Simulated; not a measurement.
Is this HfBi3 stable against decomposition?

Method: DFT PBE, scalar-relativistic, plane waves, PAW. Settings: cutoff 420 eV, Γ-centred meshes spaced at most about 0.3 Å⁻¹, and about 0.25 Å⁻¹ or finer for metals (2π included), Gaussian smearing. No spin polarisation.

Formation energies are uncorrected and refer to the elements' standard structures at the same level.

These are static total energies at zero pressure. Weakly bound directions are ill-defined at this level, which has no dispersion term (HfBi3 P-3m1). These runs have no spin–orbit coupling, which can matter for Bi and Hf.

The competitors are the elements and 4 reference phases of this chemical system (from databases or known types: Hf2Bi, Hf3Bi, HfBi, HfBi2), relaxed at the same level; other known phases may be missing.

The candidate was reached from: close-packed layers stacked ABCB.

```cif
data_structure
_symmetry_space_group_name_H-M 'P-3m1'
_symmetry_Int_Tables_number 164
_cell_length_a 3.3574
_cell_length_b 3.3574
_cell_length_c 13.2515
_cell_angle_alpha 90.000
_cell_angle_beta 90.000
_cell_angle_gamma 120.000
_cell_volume 129.36
loop_
_atom_site_label
_atom_site_type_symbol
_atom_site_symmetry_multiplicity
_atom_site_Wyckoff_symbol
_atom_site_fract_x
_atom_site_fract_y
_atom_site_fract_z
_atom_site_occupancy
Hf1 Hf 1 b 0.00000 0.00000 0.50000 1
Bi1 Bi 2 d 0.66667 0.33333 0.69049 1
Bi2 Bi 1 a 0.00000 0.00000 0.00000 1
```

Q: Is it stable, and against what?

A: Not stable. Its formation energy is 0.080 eV/atom. The lowest competing mixture at this composition is this:

| phase | space group | source | share of atoms | ΔE_f (eV/atom) |
| --- | --- | --- | --- | --- |
| Bi | - | element | 0.2500 | 0.000 |
| HfBi2 | Pnnm (No. 58) | Materials Project | 0.7500 | -0.127 |

The mixture lies at -0.095 eV/atom, and the candidate lies 175 meV/atom above it. The candidate matches no cell in the subsets of the Crystallography Open Database and the Materials Project at hand. It is metastable at best. Whether it is a true minimum wasn't tested by phonons.
